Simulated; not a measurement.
# GdGa (Cmcm): total moment held at 0 μB

Level of theory: DFT, PBE, PAW with the program's default frozen-core files, scalar-relativistic.

Command: `dft run input.yaml --threads 2 --pin off --max-ram 6144MiB --backend cpu --events-out ev --progress --plain --runs-dir out`

```yaml
crystal:
  lattice:
    - [2.1271917165, -5.5380995285, 0.0]
    - [2.1271917165, 5.5380995285, 0.0]
    - [0.0, 0.0, 4.14298222]
  atoms:
    - { symbol: Gd, position: [0.64406981, 0.35593019, 0.75] }
    - { symbol: Gd, position: [0.35593019, 0.64406981, 0.25] }
    - { symbol: Ga, position: [0.93033379, 0.06966621, 0.75] }
    - { symbol: Ga, position: [0.06966621, 0.93033379, 0.25] }
magnetization:
  spin_polarized: true
  initial_magnetization: 0.0
  spin_locking: { lock_magnetization: hard }
kpoints:
  mp_grid: { grid: [6, 6, 6] }
scf:
  occupations: { method: fermi_dirac, width: 0.05 }
hamiltonian:
  xc: pbe
  pseudopotentials: { kind: paw }
output:
  forces: true
  stress: true
  eigenvalues: true
```

Log:

```
Warning: output.stress: scf.convergence.dr2_threshold = 1e-7 eV (the SCF's general default) is looser than the 4e-10 eV advised for a printed stress (1e-10 eV for each atom of the cell: 4). What an SCF threshold leaves in a stress goes as its square root, and in the free energy as the threshold itself, and one threshold admits the most on a small cell: of the crystals measured, under no hybrid fun …
band count auto-derived: 43, from the close of a first SCF at 38 (N_el = 62.0; filled up to band 31; 38 by the electrons, moments and atoms)
Engine: dft
Pseudopotentials: kind: paw
Pseudopotential: Gd, paw, valence charge 18, recommended cutoff 420 eV (normal), Gd.paw
Pseudopotential: Ga, paw, valence charge 13, recommended cutoff 420 eV (normal), Ga.paw
Functional definition: PBE
  parameter kappa = 0.804
  parameter beta = 0.06672455060314922
  exchange = pbe_x(kappa = kappa, mu = beta*pi^2/3)
  correlation = pbe_c(beta = beta)
Crystal: 4 atoms, lattice volume = 97.614 Å³
Basis set: ecut = 420 eV, 1857 PW (Γ), exchange–correlation on 80×80×60 points (8 copies of the dense FFT grid, shifted against one another)
Bands: 38, of which v1, the nominal top of the filled ones, is band 31 counted from 1 (30 counted from 0)
Symmetry: 8 space group operations
Space group: Cmcm (ITA 63), of the structure as read, at distance tolerance 4.6e-5 Å
k-points: 52 of 216
Non-local potential: Gd, projectors of the file, l = 0: 3, l = 1: 2, l = 2: 2, l = 3: 3
Non-local potential: Ga, projectors of the file, l = 0: 2, l = 1: 2, l = 2: 3, l = 3: 1
PAW form: soft (Blöchl's): semilocal exchange-correlation on the pseudo side does not see the compensation charge
PAW one-centre angular grid: Gd, 590 points (default); XC on 64 Gauss nodes
PAW one-centre angular grid: Ga, 590 points (default); XC on 64 Gauss nodes
Initial density: superposition of atomic densities (chi_scale 0.1, normalization cell, long waves kept (reshape's long-wave potential 0.01 eV rms))
Initial wavefunctions: pseudopotential atomic-orbital guess
Functional: x = pbe(κ = 0.804, μ = 0.2195149727645171), c = pbe(β = 0.06672455060314922)
SCF iter   1: F=—  HF=-26222.931036 eV  |F-HF|=—  |Δ(HF+E_count)|=         —  Δρ=1.52e-1 (↑1.52e-1 ↓1.52e-1)  dr2=9.97e1  dr2_m=0.00e0  M=0.000 μB ∫|m|=0.000 μB  β_m=0.30  ethr=3.10e-3  ⟨swp⟩=6.0  Hψ=6855  notcnv=0
preconditioner: auto → Kerker (q_TF=auto, 2.530 Å⁻¹)  [metal: Δε(μ)=0.000 eV  Ē_g=7.806 eV  σ=0.050 eV  W_gap=0.00  n_scr=26 (ndim 8)  ℏωp=28.6 eV  f_vac=0.000  D(μ)=90.91/eV (n_scr^D=3622)]
spin=Collinear: Kerker preconditioning applied to the charge; magnetization (m = ρ↑ − ρ↓) channel mixes plain (no charge-response kernel on spin).
SCF iter   2: F=—  HF=-26261.525925 eV  |F-HF|=—  |Δ(HF+E_count)|=    3.86e1  Δρ=4.18e-1 (↑4.18e-1 ↓4.18e-1)  dr2=6.12e2  dr2_m=0.00e0  M=0.000 μB ∫|m|=0.000 μB  β_m=0.19  ethr=3.10e-3  ⟨swp⟩=10.1  Hψ=7737  notcnv=0  defer=45  recentre
[...]
SCF 1, on 38 bands, converged in 48 iterations: F = -26217.984619 eV; the run's SCF on all bands comes behind
  greatest PAW one-centre occupation: 0.994 electrons in one spin orbital (limit 2), on the Ga atom at site 3 (counted from 0), in its partial waves of l = 2
[...]
Internal energy: -26222.573573 eV  (E = F + TS)
E sigma→0 (E₀):  -26222.610978 eV
Entropy (-TS):   -0.074810 eV (-18.703 meV/atom)
Fermi energy:    11.710831 (↑ 11.901285, ↓ 11.520376) eV
--- Per-component energies (eV) ---
  E_band       = -27.613916
  E_kinetic    = 1031.023959
  E_local      = -7819.957116  (includes V_loc(G=0)·N_el)
  E_nonlocal   = 1450.095632
  E_hartree    = 3478.478676
  E_xc         = -601.520311
  E_vxc        = -617.697271  (∫ρ·V_xc dr)
  E_paw        = -16877.102776  (= ΣΔE_a)
  E_vpaw       = -1028.027504  (= ΣTr[D̂ρ^β])
  E_aug_tail   = -0.000243  (compensation charges beyond the density's cutoff)
  E_ewald      = -6883.591394
  E_smearing   = -0.074810  (= −TS)
  E_closure    = 0.000000  (closes the sum)
  Σ components = -26222.648383   (vs F -26222.648383, Δ=0.00e0)
--- Forces (eV/Å), atoms counted from 1 ---
  atom   1  Gd     0.00000000    -0.12516192     0.00382725
  atom   2  Gd    -0.00000000     0.12516192     0.00382725
  atom   3  Ga    -0.00000000     0.18925946    -0.00384074
  atom   4  Ga     0.00000000    -0.18925946    -0.00384074
  max |Σ_I F_I| component: 2.70e-5 eV/Å
--- Stress (GPa, compression-positive) ---
        2.480653      -0.000000      -0.000000
       -0.000000       2.501647       0.000000
       -0.000000       0.000000       2.879003
  P = ⅓ Tr σ = 2.6204 GPa (26.204 kbar)
--- Band table (eV; the first three rows and the last of 104) ---
  [... 4 further k-point lines left out ...]
```

Site moments (μB): Gd1 -0.53, Gd2 -0.53, Ga3 0.06, Ga4 0.06. Cell moment 0.00 μB.

The program warned that a lower magnetic state may exist. Without U a semilocal functional puts the f levels too near the Fermi level, which can change moments and the order of magnetic states; site and cell moments are spin moments. Spin–orbit coupling is left out although heavy atoms are present. In at least one run the program's final test of stability wasn't made or came to no verdict. With open f shells a run can end in a state that isn't the lowest. The state reached may lie above the lowest one, so it isn't offered as the ground state. The magnetic state is the one that this cell and start allow. It needn't be the compound's measured order, which may need a larger cell or be absent.

It took 4.7 min on 2 threads of AMD EPYC 9R45 96-Core Processor (Zen 5), on a shared host, peak memory 1.9 GiB.
